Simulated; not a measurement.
W2CF2:
```xyz
5
Lattice="2.8198 0.0000 0.0000 -1.4099 2.4420 0.0000 0.0000 0.0000 38.0000" Properties=species:S:1:pos:R:3 pbc="T T F"
F      0.0000     1.6280    16.0480
W      1.4099     0.8140    17.6059
C      0.0000     0.0000    19.0000
W      0.0000     1.6280    20.3941
F      1.4099     0.8140    21.9520
```
The layer is periodic in x and y and isolated along z.

Relaxed with r²SCAN+D4. Special points in fractions of this cell's reciprocal vectors: Γ (0.000, 0.000, 0.000); M (0.500, 0.000, 0.000); K (0.333, 0.333, 0.000).

List the band energies nearest the Fermi level at these points for the unnamed program at the r²SCAN+D4 with spin–orbit coupling level (PAW).

In eV from the Fermi level; about four levels below and three above (degenerate sets whole), none deeper than 8.9 eV; points with the same levels are listed once.

| k | below | above |
|---|---|---|
| Γ | -1.80 -1.80 -1.21 -1.21 | 0.17 0.17 0.70 0.70 |
| M | -3.91 -3.91 -1.75 -1.75 | 1.69 1.69 2.21 2.21 |
| K | -0.48 -0.48 -0.19 -0.19 | 0.08 0.08 1.57 1.57 |

Space group P-3m1 (M2XT2 MXene (fcc sites)-type). The layer was typed in or built on a layer type; whether it exists free-standing was not checked. The cell was relaxed with r²SCAN+D4 under the symmetry of its start; its stability against distortions is not shown here. No spin polarisation was allowed. No Hubbard U is applied.

Potentials: the later of the program's two PAW sets.
